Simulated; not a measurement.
**Sr$_{4}$P$_{2}$O: Sr jump into a vacancy**

The calculation used DFT PBE, scalar-relativistic, plane waves, PAW. The runs took a 420 eV cutoff, a Γ-centred 4×4×4 mesh and Gaussian smearing (0.05 eV). No spin polarisation.

The perfect supercell:

```yaml
crystal:
  lattice:
    - [-4.82307, -4.82307, 0.00000]
    - [-2.41154, -2.41154, 8.01916]
    - [-9.64615, 4.82307, 0.00000]
  atoms:
    - { symbol: Sr, position: [0.99081, 0.35171, 0.66667] }
    - { symbol: Sr, position: [0.65748, 0.35171, 0.33333] }
    - { symbol: Sr, position: [0.32414, 0.35171, 0.00000] }
    - { symbol: Sr, position: [0.34252, 0.64829, 0.66667] }
    - { symbol: Sr, position: [0.00919, 0.64829, 0.33333] }
    - { symbol: Sr, position: [0.67586, 0.64829, 0.00000] }
    - { symbol: Sr, position: [0.00000, 0.00000, 0.50000] }
    - { symbol: Sr, position: [0.66667, 0.00000, 0.16667] }
    - { symbol: Sr, position: [0.33333, 0.00000, 0.83333] }
    - { symbol: Sr, position: [0.83333, 0.00000, 0.83333] }
    - { symbol: Sr, position: [0.50000, 0.00000, 0.50000] }
    - { symbol: Sr, position: [0.16667, 0.00000, 0.16667] }
    - { symbol: P, position: [0.80187, 0.72960, 0.66667] }
    - { symbol: P, position: [0.46853, 0.72960, 0.33333] }
    - { symbol: P, position: [0.13520, 0.72960, 0.00000] }
    - { symbol: P, position: [0.53147, 0.27040, 0.66667] }
    - { symbol: P, position: [0.19813, 0.27040, 0.33333] }
    - { symbol: P, position: [0.86480, 0.27040, 0.00000] }
    - { symbol: O, position: [0.16667, 0.00000, 0.66667] }
    - { symbol: O, position: [0.83333, 0.00000, 0.33333] }
    - { symbol: O, position: [0.50000, 0.00000, 0.00000] }
```

Atom 7 (Sr) is removed, leaving a vacancy of charge -2 (uniform background), and atom 10 jumps 3.41 Å into it. The vacancy and the half-way point are each relaxed at fixed cell, keeping their symmetry. The supercell is small.

(1) How high does the half-way point lie?

## Answers

(1) 0.58 eV above the relaxed vacancy, with the jumping atom 0.53 Å off the straight line. This is the barrier if that point is a first-order saddle, which wasn't checked.

Cost: 2 runs of about 19 core-minutes in all, on Intel Xeon 6975P-C (Granite Rapids) (shared hosts).